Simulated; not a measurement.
A scan (energy against volume; even scaling of the relaxed cell, symmetry kept) gave these values. These are r2SCAN (plane waves to 500 eV, PAW, scalar-relativistic) values and carry that method's errors.

| Property | Result |
|---|---|
| Bulk modulus B₀ (third-order Birch-Murnaghan fit) | 160 GPa |
| Pressure derivative B₀′ (fit) | 5.2 |
| Equilibrium volume of the fit | 13.02 Å³/atom |

### Question
Of these crystals, all scanned alike, which one is it?
A. Sr (fcc, Cu type)
B. W (bcc, W type)
C. PbSe (rock salt)
D. Cu₃Au (Cu3Au type)

### Answer
D, Cu₃Au (Cu3Au type). The others have, for the bulk modulus: W 318 GPa, PbSe 51.3 GPa, Sr 11.8 GPa

All were relaxed with their symmetry unable to fall. Cu3Au is run without spin polarisation. Spin-orbit coupling is left out. W is run without spin polarisation.

(A scan under strain: stresses follow from slopes of the energy per volume, elastic moduli from its curvatures.)
